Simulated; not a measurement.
## Varying the input for LiNO3

All trials start from this input:

```yaml
crystal:
  lattice:
    - [2.061321864, 1.1901047331, 3.3561270932]
    - [-2.061321864, 1.1901047331, 3.3561270932]
    - [0.0, -2.3802094662, 3.3561270932]
  atoms:
    - { symbol: Li, position: [0.0, 0.0, 0.0] }
    - { symbol: "N", position: [0.5, 0.5, 0.5], spin: 1.0 }
    - { symbol: O, position: [0.0, 0.0, 0.5] }
    - { symbol: O, position: [0.5, 0.0, 0.0] }
    - { symbol: O, position: [0.0, 0.5, 0.0] }
basis:
  ecutwfc: 420
kpoints:
  mp_grid: { grid: [6, 6, 6] }
hamiltonian:
  xc: pbe
scf:
  occupations: { method: gaussian, width: 0.1 }
  lower_state_search: "off"
output:
  forces: true
  stress: true
  eigenvalues: true
  populations: true
magnetization:
  spin_polarized: true
```

Command:

```bash
dft run input.yaml --threads 1 --pin off --max-ram 1331MiB --backend cpu --events-out ev --progress --plain --runs-dir out
```

The run converges in 16 SCF iterations on 32 irreducible k-points: pressure -0.12 GPa, no gap, cell moment 1.06 μB.

These settings were drawn at random to show what each does; none of the numbers is a converged property of the crystal. Each trial's input is given as a difference from the reference's; energies are extrapolated to zero smearing where there is one, and pressure is positive in compression.

Problem. Trial 1:

```diff
 crystal:
   atoms:
-    - { symbol: "N", position: [0.5, 0.5, 0.5], spin: 1.0 }
+    - { symbol: "N", position: [0.5, 0.5, 0.5], spin: 0.98 }
 basis:
-  ecutwfc: 420
+  ecutwfc: 390
```

What does the program give?

Solution. The run converges in 16 SCF iterations on 32 irreducible k-points: energy 10.8 meV per atom above the reference, pressure -0.23 GPa, no gap, cell moment 1.06 μB. It warns that the cutoff lies under the recommended one, 420 eV for these potentials.

Problem. Trial 2:

```diff
 crystal:
   atoms:
-    - { symbol: "N", position: [0.5, 0.5, 0.5], spin: 1.0 }
+    - { symbol: "N", position: [0.5, 0.5, 0.5], spin: 0.98 }
 scf:
-  occupations: { method: gaussian, width: 0.1 }
+  occupations: { method: methfessel_paxton, width: 0.0048 }
```

What does the program give?

Solution. The run converges in 14 SCF iterations on 32 irreducible k-points: energy 0.17 meV per atom above the reference, pressure -0.12 GPa, no gap, cell moment 1.06 μB. It warns that the state wasn't tested for a lower one.

Problem. Trial 3:

```diff
 crystal:
   atoms:
-    - { symbol: "N", position: [0.5, 0.5, 0.5], spin: 1.0 }
+    - { symbol: "N", position: [0.5, 0.5, 0.5], spin: 0.98 }
 hamiltonian:
+  dispersion: d3bj
```

What does the program give?

Solution. The run converges in 16 SCF iterations on 32 irreducible k-points: pressure -1.62 GPa, no gap, cell moment 1.06 μB.

Problem. Trial 4:

```diff
 crystal:
   atoms:
-    - { symbol: "N", position: [0.5, 0.5, 0.5], spin: 1.0 }
+    - { symbol: "N", position: [0.5, 0.5, 0.5], spin: 0.98 }
 kpoints:
-  mp_grid: { grid: [6, 6, 6] }
+  mp_grid: { kspacing: 0.41 }
```

How does this run end?

Solution. The run converges in 15 SCF iterations on 19 irreducible k-points: energy 10.4 meV per atom above the reference, pressure 0.34 GPa, no gap, cell moment 1.12 μB.

Problem. Trial 5 (volume scaled):

```diff
 crystal:
   lattice:
-    - [2.061321864, 1.1901047331, 3.3561270932]
-    - [-2.061321864, 1.1901047331, 3.3561270932]
-    - [0.0, -2.3802094662, 3.3561270932]
+    - [1.988709074, 1.1481817192, 3.2379030757]
+    - [-1.988709074, 1.1481817192, 3.2379030757]
+    - [0.0, -2.2963634384, 3.2379030757]
   atoms:
-    - { symbol: "N", position: [0.5, 0.5, 0.5], spin: 1.0 }
+    - { symbol: "N", position: [0.5, 0.5, 0.5], spin: 0.98 }
```

How does this run end?

Solution. The run converges in 16 SCF iterations on 32 irreducible k-points: energy 36.1 meV per atom above the reference, pressure 12.72 GPa, no gap, cell moment 1.05 μB.

Problem. Trial 6:

```diff
 crystal:
   atoms:
-    - { symbol: "N", position: [0.5, 0.5, 0.5], spin: 1.0 }
+    - { symbol: "N", position: [0.5, 0.5, 0.5], spin: 0.98 }
 basis:
-  ecutwfc: 420
+  ecutwfc: 270
 scf:
+  max_iter: 100
```

What does the program give?

Solution. The run converges in 13 SCF iterations on 32 irreducible k-points: energy 769 meV per atom above the reference, pressure 3.94 GPa, no gap, cell moment 1.06 μB. It warns that the cutoff lies under the recommended one, 420 eV for these potentials.

Problem. Trial 7:

```diff
 crystal:
   atoms:
-    - { symbol: "N", position: [0.5, 0.5, 0.5], spin: 1.0 }
+    - { symbol: "N", position: [0.5, 0.5, 0.5], spin: 0.98 }
+  symmetry: { tolerance: 0.001 }
 basis:
-  ecutwfc: 420
+  ecutwfc: 340
 kpoints:
-  mp_grid: { grid: [6, 6, 6] }
+  mp_grid: { kspacing: 0.56 }
```

How does this run end?

Solution. The run converges in 16 SCF iterations on 13 irreducible k-points: energy 123 meV per atom above the reference, pressure 1.23 GPa, no gap, cell moment 2.13 μB. It warns that the cutoff lies under the recommended one, 420 eV for these potentials.

Problem. Trial 8:

```diff
 crystal:
   atoms:
-    - { symbol: "N", position: [0.5, 0.5, 0.5], spin: 1.0 }
+    - { symbol: "N", position: [0.5, 0.5, 0.5], spin: 0.98 }
+  symmetry: { tolerance: 0.001 }
 basis:
-  ecutwfc: 420
+  ecutwfc: 40
+  precision: f64
 kpoints:
-  mp_grid: { grid: [6, 6, 6] }
+  mp_grid: { grid: [1, 1, 7] }
 hamiltonian:
-  xc: pbe
+  xc: r2scan
 scf:
+  mixing: { algorithm: broyden, preconditioner: kerker }
+  initial_density: { chi_scale: 0, normalization: atom }
+  max_iter: 100
```

What does the program give?

Solution. The run converges in 17 SCF iterations on 4 irreducible k-points: pressure -735 GPa (unreliable at so low a cutoff), no gap, cell moment 0.00 μB. It warns that the cutoff lies under the recommended one, 500 eV for these potentials; that the count of filled bands differs between k-points; that the starting moments were lost; that the state wasn't tested for a lower one; that the mesh lowers the symmetry.

Wall-clock times with 5 atoms in the input: r2SCAN single point, 6.6 s; PBE single point (7 runs), 5.3 to 16 s each; PBE+D3(BJ) single point, 12 s. They ran on one thread (processor not recorded). The times give a sense of scale, and aren't a controlled comparison. The program was a development build.
